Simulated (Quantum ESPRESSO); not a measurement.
```
InRb3Cl6
1.0
    0.00000     5.62036     5.45342
    5.62036     0.00000     5.45342
    5.62036     5.62036     0.00000
Rb In Cl
3 1 6
Cartesian
  8.43054   8.43054   8.18013
  2.81018   2.81018   2.72671
  5.62036   5.62036   5.45342
  0.00000   0.00000   0.00000
  2.54581   5.62036   5.45342
  8.69491   5.62036   5.45342
  5.62036   2.54581   5.45342
  5.62036   8.69491   5.45342
  5.62036   5.62036   2.48678
  5.62036   5.62036   8.42006
```
The cell was made here from a computed Materials Project entry: strained by -2 % along the cube axis and by +1 % across it, atoms relaxed (PBE without dispersion, pw.x of a modified build of Quantum ESPRESSO, symmetry kept). The parent is Rb3InCl6 in Fm-3m; whether this form has been observed was not checked. Stability against distortions was not tested.

A lattice sum over point charges, one formal value an element (Rb +1, In +3, Cl -1), with no Sternheimer factor, costs far less than a self-consistent run. Taken along the main axis of each site's self-consistent tensor, it gives:

```
site                    V along that axis, point charges (a.u.)
----------------------  ---------------------------------------
Rb2 (atom 3)                                             -0.002
In (atom 4)                                              -0.003
Cl1 (atoms 5, 6, 7, 8)                                    0.045
Cl2 (atoms 9, 10)                                         0.051
```

How do the values of a PBE PAW density (pw.x of Quantum ESPRESSO, JTH datasets) with the all-electron reconstruction of Petrilli and co-workers compare?


| site | Vzz, PAW (a.u.) | PAW over point charges |
|---|---|---|
| Rb2 | -0.142 | – |
| In | -0.326 | – |
| Cl1 | 1.058 | 23 |
| Cl2 | 1.140 | 22 |
  Cores are frozen. Against all-electron runs on small test molecules, this scheme's |Vzz| missed by −17 % on In, −3 to −9 % on Cl. Rb had no test against all-electron runs. Spin–orbit coupling is left out, a limit on In.
